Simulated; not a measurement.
## TiRu₃: what symmetry allows forces and stress to be

```
CELL_PARAMETERS angstrom
3.85349 0.00000 0.05481
0.00000 3.58714 0.00000
0.05481 0.00000 4.01547
ATOMIC_POSITIONS crystal
Ti 0.00538 0.00000 0.99269
Ru 0.50518 0.50000 0.98396
Ru 0.46789 0.00000 0.55587
Ru 0.02155 0.50000 0.46748
```

The calculation used an electronic-structure code, DFT PBE, scalar-relativistic, plane waves, PAW.

Settings: cutoff 420 eV, Γ-centred mesh 10×10×10 on the computed 4-atom cell, Gaussian smearing of 0.10 eV; no spin polarisation.

This distorted cell has space group Pm, with 2 operations.

Task: Without a calculation: in which directions can each atom feel a force?

Result: A force must be left unchanged by every operation that keeps its atom in place, so it lies in the space that those operations leave fixed. Atoms that the group maps onto each other feel forces of one size.
```json
{"atom": "Ti1", "site symmetry": "m", "operations at the site": "2", "equivalent to atom": "1", "allowed force (Cartesian)": "in the plane normal to (0.00, 1.00, 0.00)"}
{"atom": "Ru2", "site symmetry": "m", "operations at the site": "2", "equivalent to atom": "2", "allowed force (Cartesian)": "in the plane normal to (0.00, 1.00, 0.00)"}
{"atom": "Ru3", "site symmetry": "m", "operations at the site": "2", "equivalent to atom": "3", "allowed force (Cartesian)": "in the plane normal to (0.00, 1.00, 0.00)"}
{"atom": "Ru4", "site symmetry": "m", "operations at the site": "2", "equivalent to atom": "4", "allowed force (Cartesian)": "in the plane normal to (0.00, 1.00, 0.00)"}
```

That leaves 8 independent force components of 12, tied by 2 conditions that the forces sum to zero, so 6 remain. A relaxation in this cell that keeps the symmetry moves the atoms in these directions alone.

Task: And the stress tensor?

Result: It must be invariant under the point group, which leaves 4 independent components: yz, xy vanish.

Task: Do the computed values obey this?

Result: Yes. Forces (eV/Å):
```
Ti1 -0.831  0.000  0.624
Ru2  0.445  0.000  1.195
Ru3  1.878  0.000 -2.415
Ru4 -1.492  0.000  0.596
```

Stress (GPa, compression positive, xx yy zz yz xz xy): 14.67 19.69 9.67 0.00 -5.31 0.00. The program imposes the same operations on density, forces and stress, so this confirms the analysis and is no independent test of the calculation.

Spin polarisation was left out, and a magnetic state may lie lower.

The PBE single point behind this (4 atoms in its input) took 73 s on one thread (processor not recorded). The program was a development build.
